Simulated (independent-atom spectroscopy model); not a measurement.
## X-ray fluorescence of K₃MoF₆

Material: K₃MoF₆, density 2.989 g/cm³ (from a DFT-relaxed cell). Simulated primary fluorescence of a thick homogeneous sample (Sherman equation, xraylib cascade cross sections); no secondary enhancement or detector response. Only a fixed set of main lines is modelled (Kα, Kβ; from Sc Lℓ, Lη, Lα, Lβ1-4,6,15, Lγ1-3; from Gd Mα and Mβ, which are rough), and Siegbahn partners within 80 eV are merged at their weighted mean. Lines under 1 keV or 0.3 % are left out.

Conditions: 30 keV photons, incidence 60°, take-off 40° from the surface.

```
energy (keV)  assignment  relative intensity  depth (μm)
      17.374      Mo Kα2                51.9         110
      17.479      Mo Kα1               100.0         110
      19.601    Mo Kβ1,3                30.9         140
      19.965      Mo Kβ2                 4.8         140
```

The depth is the 1/e sampling depth of each line in this geometry.

No peak is listed for K, F: its lines are not excited, lie outside the range or fall under the cut.
